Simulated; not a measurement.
Input for the program (plane-wave DFT, PAW):

```yaml
crystal:
  lattice:
    - [4.1863063522, 0.0, 0.0]
    - [-2.0931531762, 3.6254476491, 0.0]
    - [0.0, 0.0, 4.7434413248]
  atoms:
    - { symbol: Sr, position: [0.0, 0.0, 0.0] }
    - { symbol: Ga, position: [0.33333333, 0.66666667, 0.5] }
    - { symbol: Si, position: [0.66666667, 0.33333333, 0.5] }
basis:
  ecutwfc: 420
kpoints:
  mp_grid: { grid: [12, 12, 10] }
hamiltonian:
  xc: lda
scf:
  occupations: { method: gaussian, width: 0.1 }
output:
  forces: true
  stress: true
  eigenvalues: true
  write_density: true
  write_potential: true
  elf: true
  volumetric_format: npy
```

Launched with
```bash
dft run input.yaml --threads 1 --pin off --max-ram 1331MiB --backend cpu --events-out ev --progress --plain --runs-dir out
```

Method: DFT LDA, scalar-relativistic, plane waves, PAW.

Abridged output:

```
Pseudopotentials: kind: paw
Pseudopotential: Sr, paw, valence charge 10, recommended cutoff 420 eV (normal)
Pseudopotential: Ga, paw, valence charge 13, recommended cutoff 420 eV (normal)
Pseudopotential: Si, paw, valence charge 4, recommended cutoff 420 eV (normal)
Functional definition: SPW92
Crystal: 3 atoms, lattice volume = 71.992 Å³
Basis set: ecut = 420 eV, 1401 PW (Γ)
Bands: 18, of which v1, the nominal top of the filled ones, is band 14 counted from 1 (13 counted from 0)
Symmetry: 12 space group operations
Space group: P-6m2 (ITA 187), of the structure as read, at distance tolerance 4.2e-5 Å
k-points: 114 of 1440 (time reversal used)
Initial density: superposition of atomic densities (neutral atoms: chi_scale 0, normalization atom), corrected by the library's trained network
Initial wavefunctions: pseudopotential atomic-orbital guess
Functional: x = slater, c = lda
SCF iter   1: F=—  HF=-7761.527788 eV  |F-HF|=—  |Δ(HF+E_count)|=         —  Δρ=5.70e-3  dr2=2.54e-2  ethr=1.77e-3  ⟨swp⟩=6.8  Hψ=12236  notcnv=0
SCF iter   2: F=—  HF=-7761.522721 eV  |F-HF|=—  |Δ(HF+E_count)|=   5.07e-3  Δρ=3.31e-3  dr2=1.17e-2  ethr=9.42e-5  ⟨swp⟩=1.3  Hψ=3099  notcnv=0
SCF iter   3: F=—  HF=-7761.519757 eV  |F-HF|=—  |Δ(HF+E_count)|=   2.96e-3  Δρ=7.17e-4  dr2=4.12e-4  ethr=4.34e-5  ⟨swp⟩=2.0  Hψ=2471  notcnv=0
SCF iter   4: F=—  HF=-7761.519721 eV  |F-HF|=—  |Δ(HF+E_count)|=   3.61e-5  Δρ=3.54e-4  dr2=1.52e-4  ethr=1.53e-6  ⟨swp⟩=2.7  Hψ=3956  notcnv=0
SCF iter   5: F=—  HF=-7761.519659 eV  |F-HF|=—  |Δ(HF+E_count)|=   6.23e-5  Δρ=1.85e-4  dr2=3.15e-5  ethr=5.65e-7  ⟨swp⟩=2.0  Hψ=3114  notcnv=0
SCF iter   6: F=—  HF=-7761.519642 eV  |F-HF|=—  |Δ(HF+E_count)|=   1.73e-5  Δρ=6.71e-5  dr2=5.39e-6  ethr=1.17e-7  ⟨swp⟩=2.2  Hψ=3138  notcnv=0
SCF iter   7: F=—  HF=-7761.519640 eV  |F-HF|=—  |Δ(HF+E_count)|=   1.57e-6  Δρ=1.13e-5  dr2=1.55e-7  ethr=2.00e-8  ⟨swp⟩=2.8  Hψ=3562  notcnv=0
SCF iter   8: F=-7761.519640 eV  HF=-7761.519640 eV  |F-HF|=1.20e-8  |Δ(HF+E_count)|=   8.64e-9  Δρ=4.73e-6  dr2=2.15e-8  ethr=3.70e-10  ⟨swp⟩=11.6  Hψ=16622  notcnv=0
SCF 1 converged in 8 iterations: F = -7761.519640 eV  dr2 = 2.15e-8
SCF converged after 8 iterations
Free energy (F): -7761.519640 eV
Harris-Foulkes:  -7761.519640 eV  (|F-HF|=1.20e-8)
Internal energy: -7761.513545 eV  (E = F + TS)
E sigma→0 (E₀):  -7761.516593 eV
Entropy (-TS):   -0.006095 eV (-2.032 meV/atom)
Fermi energy:    8.309905 eV
--- Per-component energies (eV) ---
  E_band       = -140.997039
  E_kinetic    = 402.064534
  E_local      = -2833.725400  (includes V_loc(G=0)·N_el)
  E_nonlocal   = 656.776402
  E_hartree    = 1179.182497
  E_xc         = -295.684012
  E_vxc        = -268.156390  (∫ρ·V_xc dr)
  E_paw        = -4993.703782  (= ΣΔE_a)
  E_vpaw       = -456.317057  (= ΣTr[D̂ρ^β])
  E_aug_tail   = -0.000109  (compensation charges beyond the density's cutoff)
  E_ewald      = -1878.530623
  E_core_change = 2.106946  (= ΣΔE_core)
  E_smearing   = -0.006095  (= −TS)
--- Forces (eV/Å), atoms counted from 1 ---
  atom   1  Sr     0.00000000     0.00000000     0.00000000
  atom   2  Ga     0.00000000     0.00000000     0.00000000
  atom   3  Si     0.00000000     0.00000000     0.00000000
--- Stress (GPa, compression-positive) ---
       -3.520248       0.000000       0.000000
        0.000000      -3.520248       0.000000
        0.000000       0.000000      -3.617201
  P = ⅓ Tr σ = -3.5526 GPa (-35.526 kbar)
--- Band table (eV; the first three rows and the last of 114) ---
  k-point 0: bands = ["-27.0179", "-9.1617", "-8.9846", "-8.9846", "-6.8574", "-6.8574", "-6.8302", "-6.7699", "-6.7699", "-2.1177", "6.3659", "7.0339", "7.0339", "8.0398", "8.3157", "11.0457", "11.0457", "12.5396"]
  k-point 1: bands = ["-27.0178", "-9.1723", "-8.9841", "-8.9841", "-6.8579", "-6.8579", "-6.8296", "-6.7695", "-6.7695", "-2.0678", "5.9310", "7.0666", "7.0666", "8.3488", "8.5093", "10.7718", "10.7718", "12.5088"]
  k-point 2: bands = ["-27.0173", "-9.1995", "-8.9828", "-8.9828", "-6.8591", "-6.8591", "-6.8280", "-6.7686", "-6.7686", "-1.9323", "5.1958", "7.1572", "7.1572", "8.4407", "9.3538", "10.3255", "10.3255", "12.0105"]
  k-point 113: bands = ["-27.0007", "-9.1777", "-9.1397", "-9.1305", "-6.8687", "-6.8330", "-6.7889", "-6.7764", "-6.7656", "0.5163", "1.1727", "4.5732", "6.7163", "7.3626", "10.8148", "12.3007", "12.5815", "13.4278"]
```

Self-consistency was reached.

The LDA single point behind this (3 atoms in its input) needed 36 s of wall time on one thread (processor not recorded). The program was a development build.
